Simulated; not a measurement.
Input:

Relaxed hypothetical WSe₂ (fluorite type, space group Fm-3m):

```xyz
3
Lattice="0.0000 3.1311 3.1311 3.1311 0.0000 3.1311 3.1311 3.1311 0.0000" Properties=species:S:1:pos:R:3 pbc="T T T"
W      0.0000     0.0000     0.0000
Se     1.5655     1.5655     1.5655
Se     4.6966     4.6966     4.6966
```

Scan: atom 1 (W, nearest neighbour Se at 2.712 Å; its periodic images, 4.4 Å or more away, move with it) is displaced along Cartesian [110], direction (0.707, 0.707, 0.000) in Cartesian axes, by s. The other atoms stay.

All values below come from r2SCAN (plane waves to 500 eV, PAW, scalar-relativistic). k mesh 10×10×10 (Γ-centred), Fermi-Dirac smearing 0.05 eV. The energy includes the smearing's −TS. With partly filled bands, energies and forces of such displacements shift with the k mesh and the smearing. On this mesh the relaxed cell isn't quite at rest: it carries a pressure of 0.2 GPa (compression positive) at the zero of the scan. Relaxed WSe2 ends ferromagnetic. Spin-orbit coupling is left out, though W is heavy. WSe2 was placed on the fluorite prototype; in this space group it isn't among the measured cells at hand, so it is a hypothetical phase, unless it forms under other conditions; the measured ambient cells at hand have space group No. 194. WSe2 was relaxed with its symmetry unable to fall. The magnetic order is the one the run started from; other orders were not tried. ΔE is measured from the undisplaced structure.

The scan covers s from -0.540 to 0.540 Å in 11 points.

Task: Is this a single well or a double well?

Result: A single well with its minimum at or next to zero displacement.

Task: Is the energy the same for equal positive and negative displacements?

Result: Even: the same for both signs. With its periodic images moving along, the atom's site symmetry in this cell is m-3m.

Task: What force acts on the atom along the line at s = -0.540 Å?

Result: 5.23 eV/Å.

Task: What is the energy change at s = 0.540 Å?

Result: 1364 meV/cell.

Task: What is the force constant k = d²E/ds² of this move at s = 0?

Result: 7.92 eV/Å².

(A displaced cell: forces are minus the slopes of the energy, force constants its curvatures, and phonons follow from these.)
